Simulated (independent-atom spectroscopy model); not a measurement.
Simulated: specular X-ray reflectivity by Parratt recursion with Névot-Croce roughness and Henke factors; no beam divergence or background; θ is the grazing angle of incidence, not 2θ. Photon energy 8047.8 eV (λ = 1.5406 Å).

Q: A film of In lies on SiO₂ (density 2.2 g/cm³, roughness 0.27 nm). What thickness, density and surface roughness give this curve?

```tsv
θ (°)	log₁₀ R
0.09	-0.02
0.13	-0.04
0.17	-0.05
0.21	-0.07
0.25	-0.09
0.29	-0.12
0.33	-0.20
0.37	-0.50
0.41	-1.09
0.45	-1.04
0.49	-1.75
0.53	-1.77
0.57	-1.59
0.61	-2.03
0.65	-2.78
0.69	-2.15
0.73	-2.15
0.77	-2.73
0.81	-3.29
0.85	-2.59
0.89	-2.58
0.93	-3.15
0.97	-3.96
1.01	-3.02
1.05	-2.94
1.09	-3.40
1.13	-5.08
1.17	-3.48
1.21	-3.27
1.25	-3.58
1.29	-5.18
1.33	-4.00
1.37	-3.61
1.41	-3.77
1.45	-4.63
1.49	-4.64
1.53	-3.97
1.57	-3.97
1.61	-4.49
1.65	-5.28
1.69	-4.37
1.73	-4.21
1.77	-4.50
1.81	-5.29
1.85	-4.80
1.89	-4.49
1.93	-4.61
1.97	-5.12
2.01	-5.19
2.05	-4.80
```

A: The curve was made with thickness 24.8 nm, density 7.08 g/cm³ and roughness 0.67 nm. In a fit the fringe spacing fixes the thickness, the fringe contrast, and the critical angle where the film's is the higher one, the density, and the decay at high angle the roughness. Three successive clear minima on this grid, from 1.65° to 2.01°, give λ/(2Δsin θ) ≈ 25 nm without a refraction correction.
